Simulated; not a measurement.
Cu₃N (ReO3 type, space group Pm-3m)

```
CELL_PARAMETERS angstrom
      3.82686     0.00000     0.00000
      0.00000     3.82686     0.00000
      0.00000     0.00000     3.82686
ATOMIC_POSITIONS crystal
  N  0.00000 0.00000 0.00000
  Cu 0.50000 0.00000 0.00000
  Cu 0.00000 0.00000 0.50000
  Cu 0.00000 0.50000 0.00000
```

Two-dimensional scan of atom 2 (Cu, nearest neighbour N at 1.913 Å; its periodic images, 3.8 Å or more away, move with it): u runs along (1.000, 0.000, 0.000), v along (0.000, 0.000, 1.000) (Cartesian). Cell and other atoms are fixed.

Method: PBE (plane waves to 420 eV, PAW, scalar-relativistic). k mesh 7×7×7 (Γ-centred), Fermi-Dirac smearing 0.05 eV. The energy includes the smearing's −TS. Stress and pressure are positive under compression. Cu3N is run without spin polarisation. Cu3N was relaxed with its symmetry unable to fall. The zero of ΔE is the undisplaced structure. Axes are in Å.

ΔE (meV/cell), with u across and v down:

```
v \ u   -0.290  -0.145  0.000  0.145  0.290
------  ------  ------  -----  -----  -----
-0.290     997     291     91    291    997
-0.145     977     230     20    230    977
0.000      976     214      0    214    976
0.145      977     230     20    230    977
0.290      997     291     91    291    997
```

P (GPa), with u across and v down:

```
v \ u   -0.290  -0.145  0.000  0.145  0.290
------  ------  ------  -----  -----  -----
-0.290     9.2     2.3    0.1    2.3    9.2
-0.145     9.4     2.2    0.0    2.2    9.4
0.000      9.5     2.2    0.0    2.2    9.5
0.145      9.4     2.2    0.0    2.2    9.4
0.290      9.2     2.3    0.1    2.3    9.2
```

Summary:

* **Principal force constants in the plane (five-point differences of the forces)**: 1.9 and 19.2 eV/Å²
* **Softest direction at the centre**: along v
* **Centre of the map**: a minimum
* **Lowest place on the grid**: u = 0.000 Å, v = 0.000 Å (0 meV/cell)
* **Highest place on the grid, met at several equal points**: u = -0.290 Å, v = -0.290 Å; u = 0.290 Å, v = -0.290 Å; u = -0.290 Å, v = 0.290 Å; u = 0.290 Å, v = 0.290 Å (997 meV/cell)

(A displaced cell: forces are minus the slopes of the energy, force constants its curvatures, and phonons follow from these.)
